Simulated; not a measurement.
The cell whose phonons are given is a generated cell of Y: the first start was made by placing the elements on the sites of a structure type, and the end was not matched to a known phase here, so it may be hypothetical. Known forms of Y include space group No. 194.

Phonons of a relaxed structure of Y by density-functional perturbation theory (low response-accuracy setting, no LO–TO term) at Γ and zone-boundary points with q components 0 or ½ of the primitive reciprocal vectors. Computed with PBEsol (plane waves to 420 eV, PAW, scalar-relativistic). Γ-centred k-mesh 14×14×14, Fermi–Dirac smearing 0.05 eV. The values are rounded to 5 cm⁻¹; in metals and narrow-gap cells they move by 10 % and more with mesh and smearing.

```
CELL_PARAMETERS angstrom
      0.00000     2.48821     2.48821
      2.48821     0.00000     2.48821
      2.48821     2.48821     0.00000
ATOMIC_POSITIONS crystal
  Y  0.00000 0.00000 0.00000
```

Space group Fm-3m (No. 225), fcc (Cu type).

Question: Are there soft modes? Where, and how strong?

Answer: No instability shows at these points (nothing beyond 15i cm⁻¹, the threshold used here). Other wavevectors were not sampled, so this does not prove stability.

Question: Give the phonon wavenumbers.

Answer: 
| q | wavenumbers (cm⁻¹; i marks imaginary) |
|---|---|
| Γ | 0 (×3) |
| L (½, 0, 0) | 70 (×2), 135 |
| X (½, ½, 0) | 130, 135 (×2) |

No spin polarisation in the result.
